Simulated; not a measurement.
**Li4GeN2 under compression: one row to predict**

The structure comes from a generated guess, relaxed at this level; another structure or a mixture of phases may lie lower.

These are results of DFT PBE, scalar-relativistic, plane waves, PAW, not measurements. Plane waves to 420 eV, a 10×10×6 mesh through Γ for the 7-atom cell and 0.02 eV Gaussian smearing; no spin polarisation.

Space group Cm (No. 8). a = 10.543 Å, b = 3.232 Å, c = 5.389 Å, α = 90.00°, β = 114.49°, γ = 90.00°
```
atom  site  symmetry       x       y       z
  Li    2a         m  0.8536  0.0000  0.6355
  Li    2a         m  0.9945  0.0000  0.3855
  Li    2a         m  0.9525  0.5000  0.9552
  Li    2a         m  0.6343  0.0000  0.7881
  Ge    2a         m  0.7853  0.5000  0.1888
   N    2a         m  0.8397  0.0000  0.0051
   N    2a         m  0.9401  0.5000  0.5418
```

The cell was set to several volumes, with shape and atoms relaxed at each where symmetry leaves them free. Pressure is positive in compression, and energies count from the lowest row.

| row | V (Å³/atom) | P (GPa) | ΔE (meV/atom) | gap on mesh (eV) |
| --- | --- | --- | --- | --- |
| 1 | 10.503 | 6.00 | 23.6 | 0.98 |
| 2 | 10.862 | 4.08 | 12.4 | 1.02 |
| 3 | 11.220 | ? | ? | ? |
| 4 | 11.578 | 1.17 | 1.3 | 1.15 |
| 5 | 11.936 | -0.02 | 0.0 | 1.19 |
| 6 | 12.294 | -0.99 | 1.1 | 1.23 |
| 7 | 12.652 | -1.82 | 4.2 | 1.27 |
| 8 | 13.129 | -2.81 | 11.1 | 1.29 |

**Question.** Find B = −V·ΔP/ΔV from rows 4 and 6 and from rows 1 and 2, and from the two its slope B′ and its value B0 at zero pressure.

**Answer.** Rows 4 and 6 give −(11.578 + 12.294)/2 × (-0.99 − (1.17))/(12.294 − 11.578) = 36.0 GPa at a mean pressure of 0.09 GPa. Rows 1 and 2 give −(10.503 + 10.862)/2 × (4.08 − (6.00))/(10.862 − 10.503) = 57.1 GPa at a mean pressure of 5.04 GPa. So B′ = (57.1 − 36.0)/(5.04 − (0.09)) = 4.26 and B0 = 36.0 − 4.26 × (0.09) = 35.6 GPa. A third-order Birch–Murnaghan fit to all the energies gives B0 = 35.2 GPa and B′ = 4.2.

**Question.** Estimate the pressure and energy of row 3.

**Answer.** From row 5, V0 = 11.936 × (1 + (-0.02)/35.6) = 11.929 Å³/atom. Murnaghan's form P = (B0/B′)·[(V0/V)^B′ − 1] gives (35.6/4.26) × [(11.929/11.220)^4.26 − 1] = 2.49 GPa; the computed pressure is 2.48 GPa, so the estimate is off by +0.01 GPa. The work of compression from row 4, with the mean of the two pressures, gives ΔE = 1.3 + (2.49 + 1.17)/2 × (11.578 − 11.220)/160.2 × 1000 = 5.4 meV/atom (1 eV/Å³ = 160.2 GPa); the computed value is 5.2 meV/atom.

**Question.** Fit the gap against pressure through the other rows and estimate it at the computed pressure of row 3.

**Answer.** Over the 7 rows the mean pressure is 0.8014 GPa and the mean gap is 1.161 eV. The sums of products of deviations are S_xx = 61.71 and S_xy = -2.306, so the slope is -2.306/61.71 = -0.03737 (r = -1.00, rms misfit 0.01 eV). At 2.48 GPa the line gives 1.161 + (-0.03737) × (2.48 − 0.8014) = 1.10 eV. The computed value is 1.09 eV, so the line is off by +0.01 eV, no more than the largest miss among the fitted rows (0.02 eV).

Kohn–Sham gaps at this level usually fall short of measured ones. All volumes keep the k mesh of the relaxed cell. A later test with randomly moved atoms came back to the same energy, though modes that don't fit the test's cell weren't probed.

Run times: 9 of the runs behind this (inputs of 7 atoms; 1 unconverged or failed) lasted 32 s to 2.7 min of wall time each (median 2.2 min), on one thread of Intel Xeon 6975P-C (Granite Rapids). Among them: PBE cell relaxation, 68 s; PBE fixed-volume relaxation (7 runs), 1.9 to 2.7 min each. Launch command: `dft run input.yaml --threads 1 --pin off --max-ram 2560MiB --backend cpu --events-out ev --progress --plain --runs-dir out`. Each time covers all that its run computed. The hosts were shared, and the program was a development build.
